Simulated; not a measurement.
LiTiSe2, first-principles data

LiTiSe2:
```
CELL_PARAMETERS angstrom
      3.55412     0.00000     0.00000
     -1.77706     3.07796     0.00000
      0.00000     0.00000     6.33533
ATOMIC_POSITIONS crystal
  Se 0.66667 0.33333 0.75414
  Ti 0.00000 0.00000 0.00000
  Se 0.33333 0.66667 0.24586
  Li 0.00000 0.00000 0.50000
```

Space group P-3m1 (No. 164); conventional cell a = b = 3.5541 Å, c = 6.3353 Å, α = β = 90.00°, γ = 120.00°.

Method: PBE+D3(BJ) (plane waves, PAW). Geometry: relaxed at this level of theory. Other levels are named where they apply.

**Cell and energy**

```json
{
  "volume_per_atom": "17.33 Å³",
  "density": "5.10 g/cm³",
  "Formation energy from the elements (no fitted shifts)": "-1.28 eV/atom"
}
```

**Electronic structure**

```json
{
 "electronic_character": "metallic (no gap)",
 "Density of states at the Fermi level": "0.63 states/eV per atom (mean over ±0.08 eV)",
 "Gap with spin–orbit coupling": "none (metallic)"
}
```

**Mechanics**

```json
{
 "Bulk modulus (Birch–Murnaghan fit)": "636 kbar",
 "Pressure derivative B′": "4.6",
 "Elastic constants (relaxed ions, GPa)": "C11 = 131, C12 = 35.1, C13 = 35.0, C14 = -1.3, C33 = 106, C44 = 49.8",
 "mechanical_stability": "stable (all eigenvalues of C positive)",
 "hill_bulk_and_shear_moduli": "64.0 and 46.9 GPa",
 "Young's modulus": "113 GPa",
 "Poisson's ratio": "0.21",
 "debye_temperature_from_the_elastic_constants": "386 K"
}
```

**Phonons**

```json
{
 "highest_zone_centre_frequency": "11.02 THz",
 "zone_centre_stability": "no imaginary mode at Γ"
}
```

**Charges**

```json
{
 "bader_charges": "Se -1.18, Ti +1.49, Li +0.87 e"
}
```

The cell is a constructed one: a structure type filled with these elements; the Crystallography Open Database copy checked does not list it. Whether it is the stable phase at ambient conditions was not checked. The PBE+D3(BJ) relaxation kept the symmetry of its start. No spin polarisation was allowed. With an odd number of electrons in the cell and no spin polarisation, the count alone makes it a metal. As this level gives no gap, shear constants depend on the k-mesh and smearing (Fermi–Dirac, 0.1 eV here). As this level gives no gap, phonon frequencies hold no LO–TO term and depend on the k-mesh and smearing (Fermi–Dirac, 0.1 eV here). The references are the lowest solids computed at this level, not always the standard phases. Spin–orbit coupling is left out wherever it is not named.

Potentials: the later of the program's two PAW sets.
